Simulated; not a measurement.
Relaxing a structure of AlFe

The start is a generated trial cell of AlFe in the AFLOW prototype AB_hP12_194_df_ce (B18, as in CuS). The cell and all atomic positions are relaxed at zero pressure with PBEsol (plane waves to 420 eV, PAW, scalar-relativistic). The first steps use a coarse 9×9×2 k-mesh.

The start:
```
AlFe
1.0
    3.38371     0.00000     0.00000
   -1.69186     2.93038     0.00000
    0.00000     0.00000    13.94164
Al Fe
6 6
Direct
  0.33333   0.66667   0.75000
  0.66667   0.33333   0.25000
  0.33333   0.66667   0.10724
  0.66667   0.33333   0.60724
  0.66667   0.33333   0.89276
  0.33333   0.66667   0.39276
  0.33333   0.66667   0.25000
  0.66667   0.33333   0.75000
  0.00000   0.00000   0.06370
  0.00000   0.00000   0.56370
  0.00000   0.00000   0.93630
  0.00000   0.00000   0.43630
```
Spin-polarised start, with parallel moments on Fe.

Question: By how much does the energy per atom fall from start to end?

Answer: About 2.3 eV/atom.

Question: How does the volume per atom move from start to end?

Answer: +8.7 %, from 11.52 to 12.52 Å³/atom.

Question: How do the shortest distances between atoms change?

Answer: The closest pairs of elements (up to four, under 3.6 Å), start → end: Fe–Fe 1.78 → 2.52 Å; Al–Fe 1.95 → 2.29 Å; Al–Al 2.79 → 2.44 Å.

Question: What magnetic moments remain?

Answer: Net 0.88 μB/atom, ferromagnetic.

The space group stays P6₃/mmc (No. 194) (the run could not lower it), with 12 atoms in the primitive magnetic cell. Final values are on a 11×11×4 k-mesh of the relaxed cell. The start holds a very short contact (Fe–Fe 1.78 Å). Spin state reached: ferromagnetic (net 0.88 μB/atom), from parallel starting moments; other spin orders were not run from this start.

The run could not lose the symmetry of its start, so the end can be a saddle point.

The relaxed structure here is a generated cell of AlFe: the first start was made by placing the elements on the sites of a structure type, and the end was not matched to a known phase here, so it may be hypothetical. Known forms of AlFe include space group No. 221.
